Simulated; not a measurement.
## An As vacancy in zincblende AlAs, 63 atoms, charge 0

The calculation used DFT, PBEsol, PAW, plane waves.

The input as it was run:

```yaml
crystal:
  lattice:
    - [11.348197, 0.000000, 0.000000]
    - [0.000000, 11.348197, 0.000000]
    - [0.000000, 0.000000, 11.348197]
  atoms:
    - { symbol: Al, position: [0.000223, 0.999602, 0.999439] }
    - { symbol: Al, position: [0.998014, 0.000355, 0.498149] }
    - { symbol: Al, position: [0.998980, 0.502124, 0.999439] }
    - { symbol: Al, position: [0.998369, 0.498533, 0.503987] }
    - { symbol: Al, position: [0.501339, 0.000161, 0.997966] }
    - { symbol: Al, position: [0.500437, 0.999395, 0.500327] }
    - { symbol: Al, position: [0.496986, 0.495985, 0.999146] }
    - { symbol: Al, position: [0.502534, 0.499209, 0.501453], spin: 0.25 }
    - { symbol: Al, position: [0.252276, 0.249107, 0.999669] }
    - { symbol: Al, position: [0.247364, 0.252247, 0.498691] }
    - { symbol: Al, position: [0.251117, 0.745966, 0.000685] }
    - { symbol: Al, position: [0.245411, 0.752298, 0.501535] }
    - { symbol: Al, position: [0.750500, 0.249717, 0.999515] }
    - { symbol: Al, position: [0.749637, 0.250432, 0.501903] }
    - { symbol: Al, position: [0.746842, 0.751130, 0.002246] }
    - { symbol: Al, position: [0.751118, 0.751910, 0.498885], spin: 0.25 }
    - { symbol: Al, position: [0.248199, 0.000386, 0.247875] }
    - { symbol: Al, position: [0.250830, 0.997461, 0.747652] }
    - { symbol: Al, position: [0.248192, 0.501635, 0.249817] }
    - { symbol: Al, position: [0.250968, 0.497783, 0.750612] }
    - { symbol: Al, position: [0.750238, 0.002963, 0.251422] }
    - { symbol: Al, position: [0.747556, 0.997400, 0.750338] }
    - { symbol: Al, position: [0.751635, 0.501390, 0.248637] }
    - { symbol: Al, position: [0.752595, 0.497887, 0.748390], spin: 0.25 }
    - { symbol: Al, position: [0.001572, 0.251399, 0.249018] }
    - { symbol: Al, position: [0.001351, 0.249554, 0.748846] }
    - { symbol: Al, position: [0.001329, 0.750208, 0.249119] }
    - { symbol: Al, position: [0.998257, 0.751060, 0.751449] }
    - { symbol: Al, position: [0.500195, 0.248411, 0.247327] }
    - { symbol: Al, position: [0.500670, 0.251531, 0.748108] }
    - { symbol: Al, position: [0.500527, 0.747593, 0.248207] }
    - { symbol: Al, position: [0.505445, 0.751125, 0.746707], spin: 0.25 }
    - { symbol: As, position: [0.125770, 0.125932, 0.125452] }
    - { symbol: As, position: [0.125568, 0.126954, 0.626655] }
    - { symbol: As, position: [0.122469, 0.624680, 0.126258] }
    - { symbol: As, position: [0.125864, 0.626390, 0.625312] }
    - { symbol: As, position: [0.625239, 0.123152, 0.123577] }
    - { symbol: As, position: [0.624734, 0.127220, 0.624058] }
    - { symbol: As, position: [0.624496, 0.626524, 0.125025] }
    - { symbol: As, position: [0.375854, 0.377076, 0.125878] }
    - { symbol: As, position: [0.373860, 0.375462, 0.626622] }
    - { symbol: As, position: [0.375200, 0.875643, 0.124649] }
    - { symbol: As, position: [0.375228, 0.874339, 0.628794] }
    - { symbol: As, position: [0.874774, 0.374644, 0.125675] }
    - { symbol: As, position: [0.874655, 0.375866, 0.626750] }
    - { symbol: As, position: [0.875899, 0.875354, 0.127759] }
    - { symbol: As, position: [0.871724, 0.876915, 0.623820] }
    - { symbol: As, position: [0.377138, 0.123458, 0.372162] }
    - { symbol: As, position: [0.378857, 0.128432, 0.872725] }
    - { symbol: As, position: [0.374947, 0.625890, 0.377198] }
    - { symbol: As, position: [0.374374, 0.622617, 0.875969] }
    - { symbol: As, position: [0.875166, 0.124877, 0.376732] }
    - { symbol: As, position: [0.873705, 0.123618, 0.876224] }
    - { symbol: As, position: [0.873574, 0.626803, 0.373004] }
    - { symbol: As, position: [0.874097, 0.625517, 0.875885] }
    - { symbol: As, position: [0.124900, 0.375311, 0.377845] }
    - { symbol: As, position: [0.124950, 0.376664, 0.878164] }
    - { symbol: As, position: [0.122304, 0.876029, 0.371960] }
    - { symbol: As, position: [0.127637, 0.874568, 0.874388] }
    - { symbol: As, position: [0.623764, 0.374364, 0.373681] }
    - { symbol: As, position: [0.622391, 0.373546, 0.875179] }
    - { symbol: As, position: [0.625638, 0.875448, 0.375077] }
    - { symbol: As, position: [0.624257, 0.872933, 0.875680] }
  symmetry: { detect: false }
kpoints:
  mp_grid: { grid: [1, 1, 1], shift: [0.25, 0.25, 0.25] }
hamiltonian:
  xc: pbesol
magnetization:
  spin_polarized: true
scf:
  occupations: { method: fermi_dirac, width: 0.01 }
relax:
  f_tol: 0.03
  max_steps: 80
  escape_saddle: false
  adjacent_minimum: "off"
output:
  forces: true
  eigenvalues: true
  populations: true
```

Started with:

```sh
dft run in.yaml --threads 4 --pin off --max-ram 42750MiB --runs-dir r --events-out ev --progress --plain --backend cuda --devices 0, --max-vram 37GiB
```

The program printed, less machine lines and repeats, with […] for rows cut from tables:

```
Pseudopotentials: kind: paw
Functional definition: PBEsol
  exchange = pbesol_x
  correlation = pbesol_c
Crystal: 63 atoms, lattice volume = 1461.439 Å³
Basis set: ecut = 420 eV, 28425 PW (Γ), exchange–correlation on 160×160×160 points (8 copies of the dense FFT grid, shifted against one another)
Bands: 344, of which v1, the nominal top of the filled ones, is band 281 counted from 1 (280 counted from 0)
Symmetry: 1 space group operations
k-points: 1
Non-local potential: Al, projectors of the file, l = 0: 2, l = 1: 2, l = 2: 1
Non-local potential: As, projectors of the file, l = 0: 2, l = 1: 2, l = 2: 3, l = 3: 1
PAW form: soft (Blöchl's): semilocal exchange-correlation on the pseudo side does not see the compensation charge
[…]
Initial density: superposition of atomic densities (chi_scale 0.1, normalization cell)
Starting moments: Σ|m| = 1 μB on 4 of 63 sites
Initial wavefunctions: pseudopotential atomic-orbital guess
Functional: x = pbesol(κ = 0.804, μ = 0.12345679012345678), c = pbesol(β = 0.046)
SCF iter   1: F=—  HF=-166020.747590 eV  |F-HF|=—  |Δ(HF+E_count)|=         —  Δρ=1.89e-2 (↑1.89e-2 ↓1.89e-2)  dr2=2.90e1  dr2_m=1.72e-2  M=0.978 μB ∫|m|=1.069 μB  β_m=0.30  ethr=3.10e-3  ⟨swp⟩=6.0  Hψ=2634  notcnv=0  defer=5
[…]
spin=Collinear: Resta preconditioning applied to the charge; magnetization (m = ρ↑ − ρ↓) channel mixes plain (no charge-response kernel on spin).
SCF iter   2: F=—  HF=-166016.609043 eV  |F-HF|=—  |Δ(HF+E_count)|=    4.14e0  Δρ=1.39e-2 (↑1.39e-2 ↓1.39e-2)  dr2=1.46e1  dr2_m=1.16e-2  M=0.999 μB ∫|m|=1.091 μB  β_m=0.30  ethr=3.10e-3  ⟨swp⟩=2.0  Hψ=802  notcnv=0  defer=96
[…]
Mixer restart at iter 7: flushing history
spin-set hold released at iteration 7 (site moments contracting): the magnetisation degrees of freedom join the quasi-Newton model from the next iteration; the mixer history was flushed
[…]
SCF 1 converged in 11 iterations: F = -166012.519055 eV  dr2 = 5.35e-7
[…]
relax step   1: F+E_penalty+E_count = -166012.51905459 eV  Δ(F+E_penalty+E_count) = +0.000e0 eV  max|allowed force component| = 7.253e-1 eV/Å  Δτ_max = 0.0000 Å  (11 SCF iters, dr2 threshold 2.25e-5 eV, accepted)
Initial density: handed on by an earlier stage of this run
Starting moments: Σ|m| = 1 μB on 4 of 63 sites; this step starts from the density that it was given
Initial wavefunctions: those handed on with the density
[…]
spin=Collinear: Resta preconditioning applied to the charge; magnetization (m = ρ↑ − ρ↓) channel mixes plain (no charge-response kernel on spin).
[…]
relax step   2: F+E_penalty+E_count = -166013.13718502 eV  Δ(F+E_penalty+E_count) = -6.181e-1 eV  max|allowed force component| = 2.640e-1 eV/Å  Δτ_max = 0.1949 Å  (6 SCF iters, dr2 threshold 3.29e-5 eV, accepted)
[…]
spin=Collinear: Resta preconditioning applied to the charge; magnetization (m = ρ↑ − ρ↓) channel mixes plain (no charge-response kernel on spin).
[…]
SCF 3 converged in 6 iterations: F = -166013.207887 eV  dr2 = 9.20e-7
relax step   3: F+E_penalty+E_count = -166013.20788652 eV  Δ(F+E_penalty+E_count) = -7.070e-2 eV  max|allowed force component| = 7.131e-2 eV/Å  Δτ_max = 0.1113 Å  (6 SCF iters, dr2 threshold 4.35e-6 eV, accepted)
[…]
spin=Collinear: Resta preconditioning applied to the charge; magnetization (m = ρ↑ − ρ↓) channel mixes plain (no charge-response kernel on spin).
[…]
SCF 4 converged in 6 iterations: F = -166013.213679 eV  dr2 = 2.59e-8
  greatest PAW one-centre occupation: 0.999 electrons in one spin orbital (limit 2), on the As atom at site 40 (counted from 0), in its partial waves of l = 2
relax step   4: F+E_penalty+E_count = -166013.21367896 eV  Δ(F+E_penalty+E_count) = -5.792e-3 eV  max|allowed force component| = 3.231e-2 eV/Å  Δτ_max = 0.0376 Å  (6 SCF iters, accepted)
[…]
preconditioner: auto → Resta (q_TF=auto, 2.326 Å⁻¹)  ε∞=4.5  [insulator: Δε(μ)=0.460 eV  Ē_g=8.196 eV  σ=0.010 eV  W_gap=1.00  n_scr=304 (ndim 8)  ℏωp=15.4 eV  f_vac=0.001  D(μ)=0.00/eV (n_scr^D=0)  ε∞_Penn≈4.5]
spin=Collinear: Resta preconditioning applied to the charge; magnetization (m = ρ↑ − ρ↓) channel mixes plain (no charge-response kernel on spin).
[…]
SCF iter   5: F=—  HF=-166013.215292 eV  |F-HF|=—  |Δ(HF+E_count)|=   1.84e-7  Δρ=1.43e-6 (↑1.37e-6 ↓1.43e-6)  dr2=1.69e-7  dr2_m=2.75e-9  M=1.000 μB ∫|m|=1.130 μB  β_m=0.75  ethr=2.53e-10  ⟨swp⟩=2.0  Hψ=1133  notcnv=0  defer=116
SCF iter   6: F=-166013.215292 eV  HF=-166013.215292 eV  |F-HF|=1.34e-9  |Δ(HF+E_count)|=   2.21e-8  Δρ=5.03e-7 (↑4.95e-7 ↓5.03e-7)  dr2=1.98e-8  dr2_m=3.81e-10  M=1.000 μB ∫|m|=1.130 μB  ethr=1.78e-11  ⟨swp⟩=11.0  Hψ=2807  notcnv=0
SCF 5 converged in 6 iterations: F = -166013.215292 eV  dr2 = 1.98e-8
relax step   5: F+E_penalty+E_count = -166013.21529202 eV  Δ(F+E_penalty+E_count) = -1.613e-3 eV  max|allowed force component| = 1.289e-2 eV/Å  Δτ_max = 0.0351 Å  (6 SCF iters, accepted)
SCF converged after 6 iterations
Magnetization: 1.0000 μB (281.0000 up, 280.0000 down)
Absolute magnetization: 1.1326 μB (∫|ρ↑−ρ↓|, with the PAW one-centre terms)
Spin contamination: 0.0041 ħ² per cell (⟨S²⟩ above its minimum at these occupations)
Per-site moments (μB) at R_I (Å): [(4.682936627807773e-5, 1.012609125107567), (0.009055439263230467, 1.0139178255770906), (0.00899057125962819, 1.0139822802380385), (0.0008285975526230278, 1.0128265848512208), (0.00919055236622278, 1.0140906318447684), (0.000851517844329974, 1.0125500569924417), (0.0008640978254967337, 1.012388540526663), (0.14318361344677671, 1.0223665432773987), (0.0008092184469
Free energy (F): -166013.215292 eV
Harris-Foulkes:  -166013.215292 eV  (|F-HF|=1.34e-9)
Internal energy: -166013.215292 eV  (E = F + TS)
E sigma→0 (E₀):  -166013.215292 eV
Fermi energy:    7.027648 eV
--- Per-component energies (eV) ---
  E_band       = -8458.314035
  E_kinetic    = 3928.235896
  E_local      = -67009.547203  (includes V_loc(G=0)·N_el)
  E_nonlocal   = -20378.206258
  E_hartree    = 35676.064092
  E_xc         = -3686.652973
  E_vxc        = -3374.332707  (∫ρ·V_xc dr)
  E_paw        = -70148.631349  (= ΣΔE_a)
  E_vpaw       = 7023.408363  (= ΣTr[D̂ρ^β])
  E_aug_tail   = 0.000161  (compensation charges beyond the density's cutoff)
  E_ewald      = -44425.049396
  E_core_change = 30.571738  (= ΣΔE_core)
  E_smearing   = -0.000000  (= −TS)
  E_closure    = -0.000000  (closes the sum)
  Σ components = -166013.215292   (vs F -166013.215292, Δ=0.00e0)
--- Forces (eV/Å), atoms counted from 1 ---
  atom   1  Al     0.00057538     0.00182680     0.00037633
  atom   2  Al    -0.00307903     0.00091780    -0.00188368
  atom   3  Al    -0.00271557    -0.00335219    -0.00396994
  atom   4  Al     0.00219377    -0.00067410    -0.00588389
  atom   5  Al    -0.00581413    -0.00037605    -0.00206078
  atom   6  Al    -0.00215977     0.00545997    -0.00510989
  atom   7  Al    -0.00052303    -0.00576526     0.00164522
  atom   8  Al    -0.00375786    -0.00136056    -0.00281878
  atom   9  Al     0.00131497    -0.00016935    -0.00076750
  atom  10  Al     0.00599666    -0.00148091    -0.00115226
  atom  11  Al     0.00052304     0.00086646    -0.00040933
  atom  12  Al    -0.00222997    -0.00286158    -0.00404169
  atom  13  Al     0.00363037    -0.00212113    -0.00050078
  atom  14  Al    -0.00026531    -0.00284995    -0.00185926
  atom  15  Al     0.00501438    -0.00010099     0.00286371
  atom  16  Al     0.00216908    -0.00528641    -0.00227073
  atom  17  Al    -0.00039060     0.00088095     0.00035828
  atom  18  Al     0.00313700     0.00177687     0.00393142
  atom  19  Al     0.00219623     0.00634020     0.00558280
  atom  20  Al    -0.00463288     0.00027454    -0.00119630
  atom  21  Al     0.00370143    -0.00030205     0.00101438
  atom  22  Al     0.00170459     0.00461850    -0.00052851
  atom  23  Al     0.00002350     0.00041576     0.00155766
  atom  24  Al     0.00343965     0.00116995    -0.00230703
  atom  25  Al     0.00120895    -0.00114766     0.00031692
  atom  26  Al     0.00349426    -0.00509197     0.00630110
  atom  27  Al     0.00034119     0.00165041     0.00109316
  atom  28  Al     0.00133387     0.00314163     0.00356778
  atom  29  Al     0.00202323    -0.00100674     0.00282672
  atom  30  Al    -0.00082859    -0.00222336     0.00150310
  atom  31  Al    -0.00213652     0.00222298    -0.00072341
  atom  32  Al    -0.01289426     0.00168529     0.00657763
  atom  33  As    -0.00093478    -0.00148150     0.00052753
  atom  34  As    -0.00372454    -0.00161517    -0.00327808
  atom  35  As     0.00009422    -0.00280491     0.00000796
  atom  36  As     0.00113277    -0.00029908     0.00061936
  atom  37  As    -0.00424049     0.00219388    -0.00036480
  atom  38  As     0.00043540    -0.00377627     0.00056438
  atom  39  As    -0.00182396    -0.00177189     0.00031214
  atom  40  As     0.00173445    -0.00213965    -0.00462949
  atom  41  As     0.00175664     0.00216268    -0.00390493
  atom  42  As     0.00127550     0.00088114     0.00240300
  atom  43  As     0.00216051    -0.00041310    -0.00055008
  atom  44  As     0.00081880    -0.00076402     0.00228019
  atom  45  As    -0.00126579     0.00337865    -0.00297575
  atom  46  As    -0.00196920     0.00047952    -0.00307039
  atom  47  As     0.00341910     0.00071333     0.00214036
  atom  48  As    -0.00245711    -0.00229922     0.00414237
  atom  49  As    -0.00120906     0.00150088     0.00155237
  atom  50  As    -0.00031055    -0.00193413     0.00081619
  atom  51  As     0.00417883     0.00485673    -0.00512017
  atom  52  As     0.00118489     0.00545257    -0.00024938
  atom  53  As     0.00132388    -0.00260072    -0.00179206
  atom  54  As     0.00180900    -0.00326893     0.00317202
  atom  55  As    -0.00001915     0.00238757     0.00271162
  atom  56  As    -0.00268972    -0.00014048    -0.00092624
  atom  57  As     0.00138835    -0.00113512    -0.00094233
  atom  58  As     0.00445595     0.00075816     0.00195487
  atom  59  As    -0.00098017     0.00006278    -0.00071464
  atom  60  As    -0.00089707     0.00263512     0.00027388
  atom  61  As    -0.00519537     0.00246570     0.00379693
  atom  62  As    -0.00417780     0.00007182     0.00204512
  atom  63  As     0.00212324    -0.00063602    -0.00284116
  max |Σ_I F_I| component: 9.21e-6 eV/Å
--- Band table (eV) ---
  k-point 0 ↑: bands = ["-28.5387", "-28.5385", "-28.5373", "-28.5360", "-28.5306", "-28.5305", "-28.5304", "-28.5294", "-28.5291", "-28.5280", "-28.5221", "-28.5208", "-28.5180", "-28.5175", "-28.5162", "-28.5149", "-28.5095", "-28.5079", "-28.5044", "-28.5038", "-28.5027", "-28.5013", "-28.4961", "-28.4960", "-28.4958", "-28.4946", "-28.4945", "-28.4931", "-28.4876", "-28.4863", "-28.4710", "-28 …
  k-point 0 ↓: bands = ["-28.5391", "-28.5389", "-28.5378", "-28.5365", "-28.5310", "-28.5309", "-28.5309", "-28.5298", "-28.5295", "-28.5284", "-28.5225", "-28.5212", "-28.5184", "-28.5179", "-28.5166", "-28.5152", "-28.5098", "-28.5082", "-28.5046", "-28.5040", "-28.5028", "-28.5014", "-28.4963", "-28.4962", "-28.4961", "-28.4948", "-28.4947", "-28.4933", "-28.4879", "-28.4865", "-28.4697", "-28 …
--- Relaxed structure (5 steps of the walk, 5 accepted, 0 SCFs on fresh bases) ---
  F+E_penalty+E_count = -166013.21529202 eV   max|allowed force component| = 1.289e-2 eV/Å
  atoms:
    - { symbol: Al, position: [0.0002645572349084303, 1.0004317010396995, 1.0002796807621384] }
    - { symbol: Al, position: [0.998837443031184, -0.0010039364013340179, 0.5004779923834306] }
    - { symbol: Al, position: [0.998638031600999, 0.5006840925409065, 0.9988721081524211] }
    - { symbol: Al, position: [0.9989186014958813, 0.500332282574648, 0.5002344979389554] }
    - { symbol: Al, position: [0.5005093617311812, -0.0013891262124081166, 0.9985994280618697] }
    - { symbol: Al, position: [0.4998243409787345, 0.9992352206985736, 0.5001524980393867] }
    - { symbol: Al, position: [0.49982591224884815, 0.500262788099352, 0.9991389521294932] }
    - { symbol: Al, position: [0.506791966556626, 0.5073992885804014, 0.5077905462486126] }
    - { symbol: Al, position: [0.2496721133642197, 0.24985184932595236, 0.9991109002968428] }
    - { symbol: Al, position: [0.2496858922672198, 0.250073748687919, 0.49953511536298945] }
    - { symbol: Al, position: [0.2535629319885422, 0.7498297492014461, -0.0029072690960513944] }
    - { symbol: Al, position: [0.25151544232624395, 0.7485839636417965, 0.49968466275544293] }
    - { symbol: Al, position: [0.7496709955206627, 0.2535430240647434, 0.9974868741721533] }
    - { symbol: Al, position: [0.7481446973602666, 0.2516385521277969, 0.49965726771695385] }
    - { symbol: Al, position: [0.7503117348991806, 0.7508041823339777, 3.138552786340387e-6] }
    - { symbol: Al, position: [0.7380247984024546, 0.739002661698299, 0.5213549821386635] }
    - { symbol: Al, position: [0.24972515748231083, -0.0007701396495950879, 0.24973863295155688] }
    - { symbol: Al, position: [0.2534956667532299, 0.9971450856719257, 0.7496915385040513] }
    - { symbol: Al, position: [0.2497841389952777, 0.4996155931983188, 0.24997893809584143] }
    - { symbol: Al, position: [0.25145954878476406, 0.49977070710039617, 0.7485528456991293] }
    - { symbol: Al, position: [0.7497245043121399, -0.0023873353680775576, 0.2532183453176327] }
    - { symbol: Al, position: [0.750253489409486, 1.0003023300903282, 0.7507869757699693] }
    - { symbol: Al, position: [0.7480578239895248, 0.4998299680901546, 0.251561176622693] }
    - { symbol: Al, position: [0.7373847664522608, 0.5216143503330846, 0.7381803639030788] }
    - { symbol: Al, position: [-0.0010609957782857457, 0.2499452939754284, 0.24982256277623438] }
    - { symbol: Al, position: [-0.002809147759201273, 0.2536198663656633, 0.7497693416059558] }
    - { symbol: Al, position: [-0.0027024005829676574, 0.7499112423945539, 0.2533158514366691] }
    - { symbol: Al, position: [1.0001541934854132, 0.7504934025253202, 0.7504530033376661] }
    - { symbol: Al, position: [0.4994622611168569, 0.25020360398836006, 0.25001182573157305] }
    - { symbol: Al, position: [0.49944311940332214, 0.2514099925115831, 0.7483231434551213] }
    - { symbol: Al, position: [0.4995245896222478, 0.7482746208337526, 0.2514023415285757] }
    - { symbol: Al, position: [0.5232280916074361, 0.7363453837747999, 0.7362221261053097] }
    - { symbol: As, position: [0.1250715996482815, 0.12534869673827792, 0.12522794904687515] }
    - { symbol: As, position: [0.12451007967870013, 0.1245850674023536, 0.6254370334172001] }
    - { symbol: As, position: [0.12452775601780139, 0.6254961121241293, 0.12441062284583347] }
    - { symbol: As, position: [0.1250314055511689, 0.6252078683706395, 0.625102231943447] }
    - { symbol: As, position: [0.6251194752506224, 0.12459554124887863, 0.12443033621995785] }
    - { symbol: As, position: [0.6250041389957456, 0.12508468196640643, 0.6251008156362486] }
    - { symbol: As, position: [0.6250581628256382, 0.6252489823313538, 0.12487844956125149] }
    - { symbol: As, position: [0.3747286366874089, 0.37503854897420896, 0.12421965196457514] }
    - { symbol: As, position: [0.37571981417578343, 0.37596773271249734, 0.6228778806694305] }
    - { symbol: As, position: [0.37609620074494265, 0.8744034987929636, 0.12518552175628794] }
    - { symbol: As, position: [0.38262004940004035, 0.8675694493041441, 0.6255117542081604] }
    - { symbol: As, position: [0.8741681560753768, 0.37641043430865745, 0.12533486901849314] }
    - { symbol: As, position: [0.8675845656938512, 0.382477401205217, 0.6254336247661944] }
    - { symbol: As, position: [0.8750394084236593, 0.8752313111379356, 0.12608875951678059] }
    - { symbol: As, position: [0.8730669705884712, 0.8734197629103284, 0.6258872268109464] }
    - { symbol: As, position: [0.3747759027293734, 0.12436379636268247, 0.37487825367524796] }
    - { symbol: As, position: [0.3760512861692145, 0.1251576868738755, 0.8743887161471955] }
    - { symbol: As, position: [0.3759704158370177, 0.6227572625448318, 0.3761315573169957] }
    - { symbol: As, position: [0.3825987735531322, 0.6255898593985999, 0.8675195685059991] }
    - { symbol: As, position: [0.8742152013648447, 0.1253306940476829, 0.3762192203565923] }
    - { symbol: As, position: [0.8750004852364194, 0.12635724159172296, 0.8751941923765888] }
    - { symbol: As, position: [0.8676589523301677, 0.6256363000060023, 0.38230354747246087] }
    - { symbol: As, position: [0.8727969988673405, 0.6257607691361924, 0.8729164479851987] }
    - { symbol: As, position: [0.12390373986173331, 0.375118634768998, 0.3749981657233542] }
    - { symbol: As, position: [0.12504341027301621, 0.3763301604487819, 0.8744619096387886] }
    - { symbol: As, position: [0.12512180173013576, 0.8744742654731167, 0.37613678693809416] }
    - { symbol: As, position: [0.12606380310895177, 0.8751465622683625, 0.8750823311642443] }
    - { symbol: As, position: [0.6224319013662126, 0.3764117852099877, 0.37635124181197194] }
    - { symbol: As, position: [0.6250797782533822, 0.38215972701652245, 0.8680326609999856] }
    - { symbol: As, position: [0.6251248532595524, 0.8682783880038439, 0.3819642672413336] }
    - { symbol: As, position: [0.6252316480010464, 0.8726207694830392, 0.8725100168071226] }
--- Löwdin populations: 63 sites ---
  site symbol       q [e]    m [muB]
     0     Al      2.6036     0.0003
     1     Al      2.6096     0.0256
[…]
    61     As     15.3095    -0.0026
    62     As     15.3394     0.0218
  spilling = 0.002805 (of n_electrons = 561.000000)
```

Absolute energies hang on the potentials; compare differences alone.

Time: 11 s of wall time on one NVIDIA H100 with 4 processor threads, on a host shared with other runs; peak host memory 1.6 GiB.
